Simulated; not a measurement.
Here is the system:

BeGe$_{2}$O:
```xyz
4
Lattice="1.7988 1.0386 5.6417 -1.7988 1.0386 5.6417 0.0000 -2.0771 5.6417" Properties=species:S:1:pos:R:3 pbc="T T T"
Be     0.0000     0.0000    16.4681
O      0.0000     0.0000    14.8878
Ge     0.0000     0.0000     8.8540
Ge     0.0000     0.0000     6.3332
```

This is the PBEsol-relaxed structure.

Q: All from PBEsol (plane waves, PAW), unless another level is named. Predict the density of states at the Fermi level.

A: 0.47 states/eV per atom (mean over ±0.08 eV).

Q: Next, the formation energy from the elements (no fitted shifts)?

A: -0.24 eV/atom.

Q: Give the gap with spin–orbit coupling.

A: none (metallic).

Space group R3m. The start of the workflow was typed in or built on a structure type; neither database checked (COD, Materials Project) lists it. Its standing as an ambient phase is unchecked. The PBEsol relaxation kept the symmetry of its start; its stability against distortions is not shown here. The volume moved by 26 % from the start of the relaxation. The references are the lowest solids computed at this level, not always the standard phases (solids in place of the gases). Scalar-relativistic: spin–orbit coupling is off unless named, which matters more the heavier the elements.

Potentials: the earlier of the program's two PAW sets. The files were generated under PBE; for other functionals the program regenerates the frozen cores, and for LDA and PBEsol the local potential too.
